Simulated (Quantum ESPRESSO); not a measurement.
```
CELL_PARAMETERS angstrom
      3.28369     0.00000     0.00000
     -1.64184     2.84376     0.00000
      0.00000     0.00000    29.40000
ATOMIC_POSITIONS crystal
  Se 0.33333 0.66667 0.83395
  Se 0.33333 0.66667 0.94856
  Se 0.66667 0.33333 0.05144
  Se 0.66667 0.33333 0.16605
  W  0.66667 0.33333 0.89127
  W  0.33333 0.66667 0.10873
```

Two neighbouring layers were cut from Materials Project entry mp-1821 and relaxed with PBE+D3(BJ) in a cell 29.4 Å high, with the Coulomb interaction truncated along z.

Problem. What does PBE (stringent potentials; pw.x of Quantum ESPRESSO, ONCV potentials, no spin-orbit coupling) give for the electronic structure near the Fermi level?

Solution. The PBE gap is indirect, 1.28 eV, from Γ to 50 % of the way from K to Γ; the smallest direct gap is 1.62 eV. The valence-band maximum lies 4.91 eV below the vacuum level. Without spin-orbit coupling, band edges of such heavy elements can be off by tenths of an eV.
